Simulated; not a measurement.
Input file for the program:

Input:
```yaml
crystal:
  lattice:
    - [6.4537020979, 0.0, 0.0]
    - [0.0, 3.6208398008, 0.0]
    - [0.0, 0.0, 4.9641278601]
  atoms:
    - { symbol: Ti, position: [0.6760404133, 0.25, 0.37067902] }
    - { symbol: Ti, position: [0.3239595867, 0.75, 0.62932098] }
    - { symbol: Ti, position: [0.8239595867, 0.75, 0.87067902] }
    - { symbol: Ti, position: [0.1760404133, 0.25, 0.12932098] }
    - { symbol: Si, position: [0.5442170224, 0.25, 0.8535273688] }
    - { symbol: Si, position: [0.4557829776, 0.75, 0.1464726312] }
    - { symbol: Si, position: [0.9557829776, 0.75, 0.3535273688] }
    - { symbol: Si, position: [0.0442170224, 0.25, 0.6464726312] }
kpoints:
  mp_grid: { grid: [7, 11, 8] }
  band_path:
    path:
      - [[0.0, 0.0, 0.0], [0.5, 0.0, 0.0], [0.5, 0.5, 0.0], [0.0, 0.5, 0.0], [0.0, 0.0, 0.0], [0.0, 0.0, 0.5], [0.5, 0.0, 0.5], [0.5, 0.5, 0.5], [0.0, 0.5, 0.5], [0.0, 0.0, 0.5]]  # Γ-X-S-Y-Γ-Z-U-R-T-Z
      - [[0.5, 0.0, 0.0], [0.5, 0.0, 0.5]]  # X-U
      - [[0.0, 0.5, 0.0], [0.0, 0.5, 0.5]]  # Y-T
      - [[0.5, 0.5, 0.0], [0.5, 0.5, 0.5]]  # S-R
    npoints: 9
basis: { xc_grid: 2 }
hamiltonian:
  xc: pbesol
  pseudopotentials: { paw: { folder: ./paw }, kind: paw }
scf:
  n_extra_bands: 16
  convergence: { dr2_threshold: 0.0000000001 }
  occupations: { method: gaussian, width: 0.05 }
checkpoint: { write: metal.run }
output:
  forces: true
  stress: true
  eigenvalues: true
  cutoff_correction: 700 eV
  dos:
    e_range: [-15.0, 12.0]
    de: 0.05
    nscf_kmesh: { grid: [10, 17, 13] }
    projected: { site_lists: { cell: [Si, Ti] } }
```

Output (shortened):

```
Pseudopotential: Ti, paw, valence charge 12
Pseudopotential: Si, paw, valence charge 4
Functional definition: PBEsol
Crystal: 8 atoms, lattice volume = 116.001 Å³
Basis set: ecut = 420 eV, 2265 PW (Γ), exchange–correlation on 90×50×72 points (8 copies of the dense FFT grid, shifted against one another)
Bands: 48, of which v1, the nominal top of the filled ones, is band 32 counted from 1 (31 counted from 0)
Symmetry: 8 space group operations
Space group: Pnma (ITA 62), of the structure as read, at distance tolerance 4.9e-5 Å
k-points: 120 of 616
SCF iter   1: F=—  HF=-12389.156138 eV  |F-HF|=—  |Δ(HF+E_count)|=         —  Δρ=4.63e-2  dr2=2.42e0  ethr=3.10e-3  ⟨swp⟩=6.1  Hψ=23937  notcnv=0  defer=22
preconditioner: auto → Kerker (q_TF=auto, 2.471 Å⁻¹)
SCF iter   2: F=—  HF=-12388.586971 eV  |F-HF|=—  |Δ(HF+E_count)|=   5.69e-1  Δρ=2.25e-2  dr2=5.59e-1  ethr=3.10e-3  ⟨swp⟩=2.1  Hψ=7790  notcnv=0  defer=1044
SCF iter   3: F=—  HF=-12388.414010 eV  |F-HF|=—  |Δ(HF+E_count)|=   1.73e-1  Δρ=4.32e-3  dr2=1.67e-2  ethr=8.74e-4  ⟨swp⟩=2.2  Hψ=7156  notcnv=0  defer=1044
SCF iter   4: F=—  HF=-12388.409894 eV  |F-HF|=—  |Δ(HF+E_count)|=   4.12e-3  Δρ=4.89e-4  dr2=2.23e-4  ethr=2.61e-5  ⟨swp⟩=2.0  Hψ=7512  notcnv=0  defer=1044
SCF iter   5: F=—  HF=-12388.409833 eV  |F-HF|=—  |Δ(HF+E_count)|=   6.15e-5  Δρ=6.45e-5  dr2=3.32e-6  ethr=3.48e-7  ⟨swp⟩=2.0  Hψ=6640  notcnv=0  defer=1044
SCF iter   6: F=—  HF=-12388.409848 eV  |F-HF|=—  |Δ(HF+E_count)|=   1.51e-5  Δρ=2.54e-5  dr2=9.99e-7  ethr=5.18e-9  ⟨swp⟩=2.2  Hψ=8958  notcnv=0  defer=1044
SCF iter   7: F=—  HF=-12388.409848 eV  |F-HF|=—  |Δ(HF+E_count)|=   2.17e-7  Δρ=3.68e-6  dr2=1.96e-8  ethr=1.56e-9  ⟨swp⟩=2.0  Hψ=6334  notcnv=0  defer=1044
SCF iter   8: F=—  HF=-12388.409848 eV  |F-HF|=—  |Δ(HF+E_count)|=   4.93e-9  Δρ=1.17e-6  dr2=1.63e-9  ethr=3.06e-11  ⟨swp⟩=2.0  Hψ=6691  notcnv=0  defer=1044
SCF iter   9: F=-12388.409848 eV  HF=-12388.409848 eV  |F-HF|=2.18e-11  |Δ(HF+E_count)|=  4.62e-10  Δρ=2.48e-7  dr2=5.54e-11  ethr=1.00e-12  ⟨swp⟩=9.7  Hψ=29715  notcnv=0
SCF 1 converged in 9 iterations: F = -12388.409848 eV  dr2 = 5.54e-11
NSCF: frozen V_eff on 112 k-points
NSCF: frozen V_eff on 378 k-points
SCF converged after 9 iterations
Free energy (F): -12388.409848 eV
Harris-Foulkes:  -12388.409848 eV  (|F-HF|=2.18e-11)
Internal energy: -12388.407184 eV  (E = F + TS)
E sigma→0 (E₀):  -12388.408516 eV
Entropy (-TS):   -0.002664 eV (-0.333 meV/atom)
Estimated correction to a cutoff of 700 eV: -0.011437 eV
Fermi energy:    13.087727 eV
--- Per-component energies (eV) ---
  E_band       = -531.726020
  E_kinetic    = 1299.836111
  E_local      = -3900.840363  (includes V_loc(G=0)·N_el)
  E_nonlocal   = 341.503210
  E_hartree    = 1605.282871
  E_xc         = -694.279922
  E_vxc        = -783.774928  (∫ρ·V_xc dr)
  E_paw        = -6060.007868  (= ΣΔE_a)
  E_vpaw       = -699.015557  (= ΣTr[D̂ρ^β])
  E_aug_tail   = -0.000184  (compensation charges beyond the density's cutoff)
  E_ewald      = -4980.584819
  E_core_change = 0.683781  (= ΣΔE_core)
  E_smearing   = -0.002664  (= −TS)
  E_closure    =  0.000000  (closes the sum)
  Σ components = -12388.409848   (vs F -12388.409848, Δ=0.00e0)
  [band-id]    e_kinetic+e_local+e_nonlocal+2·e_hartree+e_vxc+e_vpaw+e_augmentation_tail = -531.725971   (vs E_band -531.726020, Δ=4.95e-5)
--- Forces (eV/Å), atoms counted from 1 ---
  atom   1  Ti     0.00015763     0.00000000    -0.00003718
  atom   2  Ti    -0.00015763     0.00000000     0.00003718
  atom   3  Ti    -0.00015763     0.00000000    -0.00003718
  atom   4  Ti     0.00015763     0.00000000     0.00003718
  atom   5  Si     0.00000198     0.00000000     0.00064566
  atom   6  Si    -0.00000198     0.00000000    -0.00064566
  atom   7  Si    -0.00000198     0.00000000     0.00064566
  atom   8  Si     0.00000198     0.00000000    -0.00064566
  max |Σ_I F_I| component: 8.54e-18 eV/Å
--- Stress (GPa, compression-positive) ---
        0.003332       0.000000       0.000000
        0.000000      -0.004421       0.000000
        0.000000       0.000000      -0.004698
  P = ⅓ Tr σ = -0.0019 GPa (-0.019 kbar)
--- Band table (eV; the first three rows and the last of 120) ---
  k-point 0: bands = ["-43.3741", "-43.3533", "-43.3421", "-43.3329", "-19.8724", "-19.8702", "-19.8349", "-19.8060", "-19.7969", "-19.7676", "-19.7547", "-19.7223", "-19.6887", "-19.6882", "-19.6708", "-19.6397", "1.1650", "2.8420", "6.4152", "6.6669", …
  k-point 1: bands = ["-43.3730", "-43.3525", "-43.3435", "-43.3336", "-19.8823", "-19.8588", "-19.8235", "-19.8084", "-19.8028", "-19.7624", "-19.7522", "-19.7255", "-19.6924", "-19.6912", "-19.6708", "-19.6433", "1.2422", "2.8158", "6.3403", "6.7588", …
  k-point 2: bands = ["-43.3696", "-43.3502", "-43.3471", "-43.3356", "-19.8875", "-19.8418", "-19.8300", "-19.7982", "-19.7939", "-19.7603", "-19.7450", "-19.7347", "-19.7036", "-19.6983", "-19.6706", "-19.6525", "1.4627", "2.7147", "6.1899", "6.9587", …
  k-point 119: bands = ["-43.3490", "-43.3490", "-43.3466", "-43.3466", "-19.8792", "-19.8792", "-19.8685", "-19.8685", "-19.7765", "-19.7765", "-19.7537", "-19.7537", "-19.6844", "-19.6844", "-19.6740", "-19.6740", "4.1742", "4.1742", "4.9291", "4.9291", …
```

Cost: roughly 90 core-seconds on shared cores.

The workflow started from a Materials Project entry (that database holds measured and hypothetical structures alike); the Crystallography Open Database copy checked does not list it. COD files the formula under space group No. 25, so this cell is another polymorph or a model. Its standing as an ambient phase is unchecked. The cell was relaxed with PBEsol under the symmetry of its start; of distortions, only those at the zone centre were tested. The run is not spin-polarised.

Potentials: the earlier of the program's two PAW sets. The files were generated under PBE; for other functionals the program regenerates the frozen cores, and for LDA and PBEsol the local potential too.

The program is a plane-wave DFT code.
